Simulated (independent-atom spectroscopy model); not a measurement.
## X-ray reflectivity of Ag / LiF / Si

Calculated: specular X-ray reflectivity by Parratt recursion with Névot-Croce roughness and Henke factors; no beam divergence or background; θ is the grazing angle of incidence, not 2θ. Photon energy 17479.3 eV; layers from the top.

```
layer  density (g/cm³)  thickness (nm)  roughness of its top (nm)
   Ag            10.42            2.45                       0.82
  LiF             2.47              31                       0.23
   Si             2.33       substrate                       0.77
```

| θ (°) | log₁₀ R |
| --- | --- |
| 0.06 | -0.01 |
| 0.07 | -0.01 |
| 0.08 | -0.01 |
| 0.09 | -0.02 |
| 0.1 | -0.02 |
| 0.11 | -0.28 |
| 0.12 | -0.40 |
| 0.13 | -0.51 |
| 0.14 | -0.59 |
| 0.15 | -0.66 |
| 0.16 | -0.74 |
| 0.17 | -0.81 |
| 0.18 | -0.88 |
| 0.19 | -0.94 |
| 0.2 | -0.99 |
| 0.21 | -1.05 |
| 0.22 | -1.11 |
| 0.23 | -1.17 |
| 0.24 | -1.22 |
| 0.25 | -1.27 |
| 0.26 | -1.33 |
| 0.27 | -1.38 |
| 0.28 | -1.43 |
| 0.29 | -1.49 |
| 0.3 | -1.54 |
| 0.31 | -1.59 |
| 0.32 | -1.64 |
| 0.33 | -1.69 |
| 0.34 | -1.74 |
| 0.35 | -1.79 |
| 0.36 | -1.84 |
| 0.37 | -1.89 |
| 0.38 | -1.94 |
| 0.39 | -1.99 |
| 0.4 | -2.05 |
| 0.41 | -2.10 |
| 0.42 | -2.15 |
| 0.43 | -2.20 |
| 0.44 | -2.26 |
| 0.45 | -2.31 |
| 0.46 | -2.37 |
| 0.47 | -2.42 |
| 0.48 | -2.48 |
| 0.49 | -2.53 |
| 0.5 | -2.59 |
| 0.51 | -2.64 |
| 0.52 | -2.70 |
| 0.53 | -2.76 |
| 0.54 | -2.82 |
| 0.55 | -2.88 |

The reflectivity stays below one half from 0.12° on. Away from its ends the grid shows no minima deeper than 0.02 in log₁₀ R, and log₁₀ R is -2.9 at 0.55°.
